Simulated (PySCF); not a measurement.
# H7NSi2 (SMILES [SiH3]N[SiH3]): properties at several levels of theory

| quantity | value | level | conditions |
|---|---|---|---|
| highest occupied level | -6.20 eV | PBE/def2-TZVPD, PySCF | [1] |
| highest occupied level | -6.47 eV | r2SCAN/def2-TZVPD, PySCF | [2] |
| highest occupied level | -6.48 eV | r2SCAN/def2-TZVPD, PySCF | [1] |
| orbital gap | 5.06 eV | PBE/def2-TZVPD, PySCF | [1] |
| orbital gap | 5.82 eV | r2SCAN/def2-TZVPD, PySCF | [1] |
| orbital gap | 5.85 eV | r2SCAN/def2-TZVPD, PySCF | [2] |

[1] gas phase, geometry PBE-D3(BJ)/def2-SVP. [2] gas phase, geometry B3LYP-D3(BJ)/def2-SVP.

Read each number with its level of theory.
